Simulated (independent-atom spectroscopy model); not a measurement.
X-ray reflectivity of AlN / SiO₂

Simulated: specular X-ray reflectivity by Parratt recursion with Névot-Croce roughness and Henke factors; no beam divergence or background; θ is the grazing angle of incidence, not 2θ. Photon energy 10000 eV; layers from the top.

```
layer  density (g/cm³)  thickness (nm)  roughness of its top (nm)
  AlN             3.25            4.85                       0.19
 SiO₂              2.2       substrate                       0.73
```

(θ (°), log₁₀ R): (0.100, 0.00), (0.150, -0.01), (0.200, -0.68), (0.250, -1.13), (0.300, -1.45), (0.350, -1.72), (0.400, -1.98), (0.450, -2.23), (0.500, -2.48), (0.550, -2.74), (0.600, -3.00), (0.650, -3.25), (0.700, -3.46), (0.750, -3.62), (0.800, -3.71), (0.850, -3.76), (0.900, -3.80), (0.950, -3.83), (1.000, -3.88), (1.050, -3.95), (1.100, -4.03), (1.150, -4.13), (1.200, -4.23), (1.250, -4.34), (1.300, -4.45), (1.350, -4.55), (1.400, -4.64), (1.450, -4.72), (1.500, -4.78), (1.550, -4.83), (1.600, -4.88), (1.650, -4.92), (1.700, -4.97), (1.750, -5.02), (1.800, -5.08), (1.850, -5.14), (1.900, -5.20), (1.950, -5.26), (2.000, -5.32), (2.050, -5.37), (2.100, -5.43), (2.150, -5.48), (2.200, -5.53), (2.250, -5.58), (2.300, -5.63), (2.350, -5.68), (2.400, -5.72), (2.450, -5.77), (2.500, -5.82), (2.550, -5.86), (2.600, -5.91), (2.650, -5.96), (2.700, -6.00), (2.750, -6.05), (2.800, -6.09), (2.850, -6.14), (2.900, -6.18), (2.950, -6.23), (3.000, -6.27), (3.050, -6.31)

The reflectivity stays below one half from 0.2° on. Away from its ends the grid shows no minima deeper than 0.02 in log₁₀ R, and log₁₀ R is -6.3 at 3.05°.
